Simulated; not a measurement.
A starting guess for ZrPbO₃:

```
CELL_PARAMETERS angstrom
      2.86166     1.65218     5.03828
     -2.86166     1.65218     5.03828
      0.00000    -3.30437     5.03828
ATOMIC_POSITIONS crystal
  Pb 0.71250 0.71250 0.71250
  Pb 0.21250 0.21250 0.21250
  Zr 0.98720 0.98720 0.98720
  Zr 0.48720 0.48720 0.48720
  O  0.85907 0.25357 0.63737
  O  0.25357 0.63737 0.85907
  O  0.63737 0.85907 0.25357
  O  0.35907 0.13737 0.75357
  O  0.13737 0.75357 0.35907
  O  0.75357 0.35907 0.13737
```

What pressure and largest force component does PBEsol (plane waves, PAW) find here?

0.8 GPa and 1.79 eV/Å.

Cell and atoms are relaxed under the start's symmetry. What changes?

The volume shrinks by 0.6 % and the energy changes by -162 meV/atom; space group R3c. Structure at the end of this first relaxation, on a coarse k-mesh:
```
CELL_PARAMETERS angstrom
      2.92099     1.68644     4.80903
     -2.92099     1.68644     4.80903
      0.00000    -3.37287     4.80903
ATOMIC_POSITIONS crystal
  Pb 0.71495 0.71495 0.71495
  Pb 0.21495 0.21495 0.21495
  Zr 0.98503 0.98503 0.98503
  Zr 0.48503 0.48503 0.48503
  O  0.79338 0.26505 0.69131
  O  0.26505 0.69131 0.79338
  O  0.69131 0.79338 0.26505
  O  0.29338 0.19131 0.76505
  O  0.19131 0.76505 0.29338
  O  0.76505 0.29338 0.19131
```

A made-up cell: these elements were put on the sites of a structure type; neither database checked (COD, Materials Project) lists it. COD files the formula under space group No. 38, 55. Its standing as an ambient phase is unchecked. The PBEsol (later HSE06) relaxation kept the symmetry of its start; its stability against distortions is not shown here. The run is not spin-polarised. Spin–orbit coupling is left out wherever it is not named.

Potentials: the later of the program's two PAW sets.
